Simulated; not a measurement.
GdTl3:
```cif
data_GdTl3
_chemical_formula_sum 'Gd1 Tl3'
_space_group_name_H-M_alt 'P 1'
_space_group_IT_number 1
_cell_length_a 4.75106
_cell_length_b 4.75106
_cell_length_c 4.75106
_cell_angle_alpha 90.000
_cell_angle_beta 90.000
_cell_angle_gamma 90.000
loop_
_space_group_symop_operation_xyz
  'x, y, z'
loop_
_atom_site_label
_atom_site_type_symbol
_atom_site_fract_x
_atom_site_fract_y
_atom_site_fract_z
_atom_site_occupancy
Gd1 Gd 0.00000 0.00000 0.00000 1
Tl1 Tl 0.00000 0.50000 0.50000 1
Tl2 Tl 0.50000 0.00000 0.50000 1
Tl3 Tl 0.50000 0.50000 0.00000 1
```
Starting moments (μB, in the order of the atoms Gd Tl Tl Tl): 7.3 0.0 0.0 0.0.

Relaxed with r²SCAN.

Question: Which orbitals make up the states near the Fermi level in DFT-r²SCAN with PAW potentials?

Answer: Within 0.5 eV of the Fermi level: Tl 6p 46 %, Gd 5d 33 %, Tl 6s 11 %, Gd 4f 6 %. Projections are on Löwdin-orthogonalised atomic valence shells; empty p or d shells of many metals are not among them.

Question: Tabulate the density of states.

Answer: States/eV per cell of 4 atoms, in 0.25 eV bins, energy from the Fermi level.

```tsv
E (eV)	total	Gd 4f	Tl 6p	Gd 5d
-7.85	0.72	0.00	0.24	0.07
-7.60	0.83	0.00	0.28	0.08
-7.35	0.81	0.00	0.27	0.07
-7.10	0.91	0.00	0.29	0.07
-6.85	1.16	0.02	0.35	0.08
-6.60	1.82	0.07	0.48	0.11
-6.35	2.19	0.23	0.45	0.17
-6.10	26.10	24.24	0.35	0.21
-5.85	4.57	3.07	0.32	0.18
-5.60	1.64	0.20	0.30	0.18
-5.35	1.17	0.06	0.22	0.14
-5.10	1.10	0.03	0.21	0.13
-4.85	0.89	0.02	0.15	0.11
-4.60	0.82	0.01	0.12	0.10
-4.35	0.74	0.01	0.08	0.10
-4.10	0.47	0.01	0.03	0.06
-3.85	0.21	0.00	0.01	0.02
-3.60	0.06	0.00	0.02	0.01
-3.35	0.13	0.00	0.09	0.02
-3.10	0.31	0.00	0.21	0.05
-2.85	0.90	0.00	0.66	0.11
-2.60	1.29	0.00	0.92	0.18
-2.35	1.20	0.00	0.83	0.18
-2.10	1.49	0.01	1.07	0.21
-1.85	1.90	0.01	1.35	0.32
-1.60	2.32	0.01	1.59	0.49
-1.35	2.82	0.02	1.82	0.75
-1.10	2.94	0.02	1.75	0.96
-0.85	2.55	0.02	1.43	0.89
-0.60	2.18	0.03	1.11	0.80
-0.35	2.38	0.05	1.14	0.87
-0.10	2.03	0.09	0.99	0.65
0.15	1.50	0.10	0.70	0.48
0.40	2.27	0.24	0.95	0.69
0.65	2.94	0.73	1.10	0.66
0.90	5.11	3.50	0.81	0.53
1.15	20.42	19.01	0.53	0.58
1.40	5.05	2.85	0.87	0.82
1.65	1.97	0.30	0.60	0.78
1.90	3.38	0.23	1.03	1.64
2.15	3.34	0.17	0.90	1.78
2.40	3.68	0.11	0.99	2.05
2.65	3.85	0.12	1.02	2.07
2.90	3.33	0.05	0.86	1.79
3.15	3.45	0.04	0.95	1.88
3.40	3.15	0.02	0.78	1.80
3.65	3.13	0.02	0.73	1.72
3.90	3.13	0.01	0.86	1.58
```

Space group Pm-3m (Cu3Au type). The workflow started from an entry of the Crystallography Open Database (COD). Whether it is the stable phase at ambient conditions was not checked. The r²SCAN relaxation kept the symmetry of its start; its stability against distortions is not shown here. The final state is ferromagnetic, the only order run, not a proven ground state. The cell computed holds one magnetic atom, so no antiferromagnetic order was within reach. Caveat: open 4f shells can settle in a state that is not the lowest. Other orbital occupations within this spin state were not tried. No Hubbard U is applied. Spin–orbit coupling is left out wherever it is not named.

Potentials: the later of the program's two PAW sets.
